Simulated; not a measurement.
Computed with an electronic-structure code (plane waves, PAW, 600 eV cutoff): PBEsol, scalar-relativistic, no spin polarisation, 8×8×8 k-mesh, Gaussian smearing of 0.05 eV; PAW files: the program's generated set soft_2.

A crystal of composition XPdSi, relaxed at this level of theory, gives this pattern between 10° and 80°.

Cu Kα1 powder pattern (kinematic, no thermal factors).
2θ (°) (relative intensity): 19.70 (3), 24.20 (29), 31.40 (100), 40.02 (13), 42.59 (32), 47.32 (10), 47.33 (3), 49.58 (5), 53.85 (22), 59.86 (23), 65.53 (4), 67.34 (11), 67.38 (4), 70.97 (20), 77.95 (6)

Q: Which lattice and cell does the pattern come from?

A: Hexagonal, space group P-6m2 (No. 187), a = 4.243 Å, b = 4.243 Å, c = 4.503 Å, α = 90.00°, β = 90.00°, γ = 120.00°. The line positions fix the lattice at most, not the space group, and lines under 1 % of the strongest aren't listed; this is the group of the computed cell.

The calculation on XPdSi, where X is one element, gave:

| Item | Value |
| --- | --- |
| Band gap | zero (metallic) |
| Density of states at the Fermi level | about 0.6 states/(eV·atom) |
| f electrons (orthogonalised atomic orbitals) | X 0.49 |
| Formation energy from the elements (0 K, uncorrected) | -0.88 eV/atom |
| Bulk modulus (Birch–Murnaghan) | 93 GPa |
| Pressure derivative B0′ | 4.2 |

Sites: X on 1a, Pd on 1f, Si on 1d.

Q: Which element is X?
A. Pa
B. Fr
C. Ac
D. Th

A: C. X is Ac, so the compound is AcPdSi.

The start was a prototype's sites filled with these elements, not a measured cell.

Scalar-relativistic only: spin–orbit splittings of the heavy atoms' levels are missing. The cell is a metal with an odd number of electrons, and spin polarisation wasn't tried.

Wall-clock times with 3 atoms in the input, where recorded: PBEsol fixed-volume relaxation (3 runs), 26 to 28 s each; PBEsol single point, 33 s. They ran on 4 threads (processor not recorded). Each time covers all that its run computed. The program was a development build.
